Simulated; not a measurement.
Starting cell, MoSe₂ (2H-MoS2 type, space group P6_3/mmc):

```xyz
6
Lattice="3.2771 0.0000 0.0000 -1.6386 2.8381 0.0000 0.0000 0.0000 12.7318" Properties=species:S:1:pos:R:3 pbc="T T T"
Mo     0.0000     1.8920     3.1829
Mo     1.6386     0.9460     9.5488
Se     0.0000     1.8920     7.8748
Se     1.6386     0.9460     1.5090
Se     1.6386     0.9460     4.8569
Se     0.0000     1.8920    11.2228
```

In each cell atom 1 (Mo, nearest neighbour Se at 2.526 Å; its periodic images, 3.3 Å or more away, move with it) moves by s·(0.577, 0.577, 0.577) (along Cartesian [111]), the rest being held.

Method: PBE-D3(BJ) (plane waves to 420 eV, PAW, scalar-relativistic). k mesh 9×9×2 (Γ-centred), Fermi-Dirac smearing 0.05 eV. E stands for the smeared free energy. Left out: 3 of 11 points, with atoms too close for the PAW data. As the smearing reaches across the gap at some points, energies and forces of such displacements shift with the k mesh and the smearing. MoSe2 is run without spin polarisation. MoSe2 was relaxed with its symmetry unable to fall. The zero of ΔE is the undisplaced structure.

The scan covers s from -0.456 to 0.608 Å in 8 points.

Task: Is the energy the same for displacements of ±0.456 Å, and if not, which side lies higher?

Result: Not even: the negative side lies higher at ±0.456 Å. With its periodic images moving along, the atom's site symmetry in this cell is -6m2.

Task: What force acts on the atom along the line at s = -0.456 Å?

Result: 11.2 eV/Å.

Task: What is the force constant k = d²E/ds² of this move at s = 0?

Result: 20.6 eV/Å².

(A displaced cell: forces are minus the slopes of the energy, force constants its curvatures, and phonons follow from these.)
